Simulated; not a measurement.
CdTe (CsCl type, space group No. 221) at seven volumes, PBEsol in a plane-wave PAW code, scaled uniformly. One row is withheld.

```json
[
 {"V (Å³/atom)": "23.100", "P (GPa)": "6.62"},
 {"V (Å³/atom)": "23.862", "P (GPa)": "4.00"},
 {"V (Å³/atom)": "24.623", "P (GPa)": "1.82"},
 {"V (Å³/atom)": "25.385", "P (GPa)": "0.00"},
 {"V (Å³/atom)": "26.146", "P (GPa)": "-1.54"},
 {"V (Å³/atom)": "26.908", "P (GPa)": "-2.82"},
 {"V (Å³/atom)": "27.669", "P (GPa)": "?"}
]
```

Fit the shown pressures and predict the withheld one.

P = (3/2)B₀(x^(7/2) − x^(5/2))[1 + (3/4)(B′ − 4)(x − 1)] with x = (V₀/V)^(2/3). Least squares on the six rows gives V₀ = 25.382 Å³/atom, B₀ = 55.7 GPa, B′ = 4.91. At V = 27.669, x = 0.9441 and P = -3.89 GPa. The run itself gave -3.89 GPa.

Space group Pm-3m (CsCl type). The start of the workflow was typed in or built on a structure type; neither database checked (COD, Materials Project) lists it. It is not the phase usual at ambient conditions (space group No. 216). The cell was relaxed with PBEsol under the symmetry of its start. At this level the phase is mechanically unstable. Scalar-relativistic: spin–orbit coupling is off unless named, which matters more the heavier the elements.

Potentials: the earlier of the program's two PAW sets. The files were generated under PBE; for other functionals the program regenerates the frozen cores, and for LDA and PBEsol the local potential too.
